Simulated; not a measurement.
KAcSe2 (NaFeO2-type structure)

The computed numbers are results of PBE, scalar-relativistic (no spin polarisation) in a plane-wave PAW code at 600 eV, Γ-centred 6×6×6 mesh, 0.05 eV Gaussian smearing; PAW files: the program's generated set soft_2.

```cif
data_structure
_symmetry_space_group_name_H-M 'R-3m:H'
_symmetry_Int_Tables_number 166
_cell_length_a 4.5854
_cell_length_b 4.5854
_cell_length_c 23.1559
_cell_angle_alpha 90.000
_cell_angle_beta 90.000
_cell_angle_gamma 120.000
_cell_volume 421.65
loop_
_atom_site_label
_atom_site_type_symbol
_atom_site_symmetry_multiplicity
_atom_site_Wyckoff_symbol
_atom_site_fract_x
_atom_site_fract_y
_atom_site_fract_z
_atom_site_occupancy
K1 K 3 b 0.66667 0.33333 0.83333 1
Ac1 Ac 3 a 0.00000 0.00000 0.00000 1
Se1 Se 6 c 0.33333 0.66667 0.92743 1
```

The structure was built from a prototype; whether the compound forms in it isn't claimed.

Cell and atoms are those of this level's equilibrium.

The run used a cell of 4 atoms; the mesh refers to it.

```yaml
Volume: 35.14 Å³/atom
Bader_charges: K 0.80; Ac 1.92; Se -1.36 e
f_electrons_orthogonalised_atomic_orbitals: Ac 0.48
Formation_energy_from_the_elements_0_K_uncorrected: -1.82 eV/atom
Pressure_derivative_B0′: 4.6
```

Fill in the bulk modulus (Birch–Murnaghan) (PBE).

28 GPa.

Estimate the band gap at this level of theory (PBE).

2.52 eV.

Bader charges against formal ones: K +0.80 (+1), Ac +1.92 (+3), Se −1.36 (−2). The cations give up 68 % of the formal charge; Bader charges stay under formal ones because the anions' density reaches into the cations' basins.

Within 0.6 eV of the edges the projected states are 88 % Se 4p at the top of the valence band and 78 % Ac 6d at the bottom of the conduction band. The lowest excitation takes an electron from Se back to Ac, as in ionic insulators.

For elements this heavy, spin–orbit coupling would shift levels and gaps; it isn't included here.

Wall time of the runs with 4 atoms in the input, where recorded: PBE fixed-volume relaxation (7 runs), 35 to 48 s each; PBE single point, 58 s. They ran on 2 threads of Intel Xeon Platinum 8375C (Ice Lake). Launch command: `dft run input.yaml --threads 2 --pin off --max-ram 3072MiB --backend cpu --events-out ev --progress --plain --runs-dir out`. This isn't a like-for-like benchmark. The hosts were shared, and the program was a development build.
